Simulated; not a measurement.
ZnO (wurtzite, space group No. 186) under volume change, PBEsol (plane waves, PAW), shape and atoms relaxed at each volume.

| V (Å³/atom) | E − E(relaxed) (meV/atom) | P (GPa) | gap on the k-mesh (eV) |
|---|---|---|---|
| 10.728 | 51.1 | 16.84 | 0.83 |
| 11.081 | 21.4 | 10.27 | 0.78 |
| 11.435 | 5.0 | 4.71 | 0.74 |
| 11.789 | 0.0 | -0.01 | 0.70 |
| 12.142 | 4.5 | -4.03 | 0.66 |
| 12.496 | 17.3 | -7.43 | 0.62 |
| 12.850 | 37.0 | -10.33 | 0.58 |

Question: What does a third-order Birch–Murnaghan fit give for V₀, B₀ and B′?

Answer: V₀ = 11.79 Å³/atom, B₀ = 145 GPa, B′ = 4.4.

Question: How does the gap respond to pressure near equilibrium?

Answer: dE_g/d ln V ≈ -1.4 eV, so dE_g/dP = −(dE_g/d ln V)/B₀ ≈ 9.5 meV/GPa (for the gap sampled on this mesh).

Space group P6_3mc (wurtzite). Symmetry was held in the PBEsol relaxation.

Potentials: the earlier of the program's two PAW sets. The files were generated under PBE; for other functionals the program regenerates the frozen cores, and for LDA and PBEsol the local potential too.
